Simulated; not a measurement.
K₂Sn₂O₃:
```xyz
14
Lattice="-4.1558 4.1558 4.1558 4.1558 -4.1558 4.1558 4.1558 4.1558 -4.1558" Properties=species:S:1:pos:R:3 pbc="T T T"
K      1.9924    -1.9924     2.1634
K      2.1634     1.9924    -1.9924
K      1.9924     1.9924     1.9924
K     -1.9924     2.1634     1.9924
Sn     0.0238     0.0238     0.0238
Sn    -0.0238     4.1320     0.0238
Sn     0.0238    -0.0238     4.1320
Sn     4.1320     0.0238    -0.0238
O     -2.0779     3.9651     4.1558
O      2.0779     0.1908     4.1558
O      4.1558    -2.0779     3.9651
O      4.1558     2.0779     0.1908
O      3.9651     4.1558    -2.0779
O      0.1908     4.1558     2.0779
```

Relaxed with PBEsol. Special points in fractions of this cell's reciprocal vectors: Γ (0.000, 0.000, 0.000); H (0.500, -0.500, 0.500); N (0.000, 0.000, 0.500); P (0.250, 0.250, 0.250).

List the band energies nearest the valence-band maximum at these points for PBEsol (plane waves, PAW).

In eV from the valence-band maximum; about four levels below and three above (degenerate sets whole), none deeper than 8.9 eV; points with the same levels are listed once.

```tsv
k	below	above
Γ	-2.58 -2.58 -2.58 -1.22 -1.22 -1.22	1.34 1.34 2.14 2.14 2.14
H	-2.24 -2.24 -2.24 0.00	1.12 1.12 1.12
N	-2.45 -2.07 -1.71 -1.51	1.34 1.86 2.75
P	-2.39 -2.39 -1.96 -1.96	2.49 2.49 2.76 2.76
```

Space group I2_13. The first step of the workflow began from a Materials Project structure, measured or hypothetical; the Crystallography Open Database copy checked does not list it. COD files the formula under space group No. 166. Its standing as an ambient phase is unchecked. Symmetry was held in the PBEsol relaxation; its stability against distortions is not shown here. Spin–orbit coupling is left out wherever it is not named.

Potentials: the later of the program's two PAW sets.
